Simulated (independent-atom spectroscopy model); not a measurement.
## NdCo₅: neutron scattering length density

Material: NdCo₅, density 8.392 g/cm³ (from a cell in the Crystallography Open Database). Computed from tabulated neutron scattering lengths and cross sections; absorption goes as the wavelength, and magnetic scattering is left out.

Wavelength 2.5 Å.

- Scattering length density: 2.32 × 10⁻⁶ Å⁻²
- Critical q: 0.0108 Å⁻¹
- Absorption coefficient: 3.78 cm⁻¹
- Incoherent coefficient: 0.382 cm⁻¹
- N × coherent cross section (no crystal structure): 0.130 cm⁻¹
- 1/e length, absorption and incoherent: 2.40 mm
- X-ray scattering length density at Cu Kα (rₑNΣf₁, Henke): 58.4 × 10⁻⁶ Å⁻²
